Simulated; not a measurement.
Problem. Name crystals whose computed values (the unnamed program at the PBEsol level (PAW)) fall in these windows: B₀ by P(V) fit (GPa) 190 to 250; highest Γ mode, no LO–TO term (cm⁻¹) 270 to 320; G_Hill (GPa) 89 to 110.

Solution. 

```tsv
crystal	B₀ by P(V) fit (GPa)	highest Γ mode, no LO–TO term (cm⁻¹)	G_Hill (GPa)
AlRh, CsCl type	212	289	104
```
Others may fit too.

Standing as an ambient phase not checked: AlRh, CsCl type. The cell was relaxed under the symmetry of its start. Rows with no word on spin ran without spin polarisation. Spin–orbit coupling is left out wherever it is not named.

Potentials: the earlier of the program's two PAW sets. The files were generated under PBE; for other functionals the program regenerates the frozen cores, and for LDA and PBEsol the local potential too.
